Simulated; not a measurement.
Relaxing AlSi$_{6}$Ru$_{8}$

Method: DFT PBE, scalar-relativistic, plane waves, PAW. Settings: 420 eV cutoff, 4×4×4 k-mesh, shifted by half a step, Gaussian smearing of 0.10 eV, no spin polarisation.

What was changed: Al after trading places with the vacancy, charge +0, atoms relaxed.

In a supercell of 15 atoms the defect feels its periodic images, and the cell reads as a metal on the mesh, so a level in the gap can't be told from a carrier in the bands.

Spin polarisation was left out.

Command:

```bash
dft run input.yaml --threads 4 --pin off --max-ram 8192MiB --backend cpu --events-out ev --progress --plain --runs-dir out
```

Input:

```yaml
crystal:
  lattice:
    - [0.0, 5.8719394547, 0.0]
    - [0.0, 0.0, -5.8719394547]
    - [-5.8719394547, 0.0, 0.0]
  atoms:
    - { symbol: Al, position: [0.25, -0.25, 0.25] }
    - { symbol: Si, position: [0.75, 0.25, 0.25] }
    - { symbol: Si, position: [0.75, 0.75, 0.25] }
    - { symbol: Si, position: [0.25, 0.25, 0.75] }
    - { symbol: Si, position: [0.25, 0.75, 0.75] }
    - { symbol: Si, position: [0.75, 0.25, 0.75] }
    - { symbol: Si, position: [0.75, 0.75, 0.75] }
    - { symbol: Ru, position: [0.5, 0.0, 0.5] }
    - { symbol: Ru, position: [0.5, 0.5, 0.5] }
    - { symbol: Ru, position: [0.0, 0.0, 0.5] }
    - { symbol: Ru, position: [0.0, 0.5, 0.5] }
    - { symbol: Ru, position: [0.5, 0.0, 1.0] }
    - { symbol: Ru, position: [0.5, 0.5, 1.0] }
    - { symbol: Ru, position: [0.0, 0.0, 1.0] }
    - { symbol: Ru, position: [0.0, 0.5, 1.0] }
basis:
  ecutwfc: 420
  xc_grid: 2
kpoints:
  mp_grid: { grid: [4, 4, 4], shift: [0.5, 0.5, 0.5] }
hamiltonian:
  xc: pbe
scf:
  occupations: { method: gaussian, width: 0.1 }
output:
  forces: true
  stress: false
  eigenvalues: true
  write_density: true
  write_potential: true
  elf: true
  volumetric_format: npy
relax:
  adjacent_minimum: "off"
  f_tol: 0.02
  max_steps: 60
```

F is the free energy.

Steps:

| step | F − F(1) (eV) | largest force component (eV/Å) |
| --- | --- | --- |
| 1 | 0.0000 | 0.658 |
| 2 | -0.1364 | 0.299 |
| 3 | -0.1699 | 0.010 |
| 4 | -0.1699 | 0.010 |

Relaxed structure:

```
CELL_PARAMETERS angstrom
0.00000 5.87194 0.00000
0.00000 0.00000 -5.87194
-5.87194 0.00000 0.00000
ATOMIC_POSITIONS crystal
Al 0.25000 0.75000 0.25000
Si 0.75000 0.25000 0.25000
Si 0.75000 0.75000 0.25000
Si 0.25000 0.25000 0.75000
Si 0.25000 0.75000 0.75000
Si 0.75000 0.25000 0.75000
Si 0.75000 0.75000 0.75000
Ru 0.50545 0.00033 0.50545
Ru 0.50545 0.49967 0.50545
Ru 0.99455 0.00033 0.50545
Ru 0.99455 0.49967 0.50545
Ru 0.50545 0.00033 0.99455
Ru 0.50545 0.49967 0.99455
Ru 0.99455 0.00033 0.99455
Ru 0.99455 0.49967 0.99455
```

Symmetry: P4/mmm, No. 123, tetragonal system. The conventional cell has a = 5.872 Å, b = 5.872 Å, c = 5.872 Å, α = 90.00°, β = 90.00°, γ = 90.00°. Around Al (site symmetry 4/mmm) lie 8 Ru at 2.58 Å and 4 Si at 2.94 Å. Si (site symmetry mmm) is surrounded by 8 Ru at 2.54 Å. Si (site symmetry mmm) is surrounded by 8 Ru at 2.54 Å. Around Si (site symmetry 4/mmm) lie 8 Ru at 2.50 Å. Si (site symmetry 4/mmm) has 8 Ru at 2.51 Å as nearest neighbours. Ru (site symmetry m) has 6 Si at 2.50 to 2.54 Å and 1 Al at 2.58 Å and 6 Ru at 2.87 to 3.00 Å as nearest neighbours.

The run converged. Time: 10 s on 4 threads of Arm Neoverse V2, with other jobs on the host, peak memory 0.74 GiB.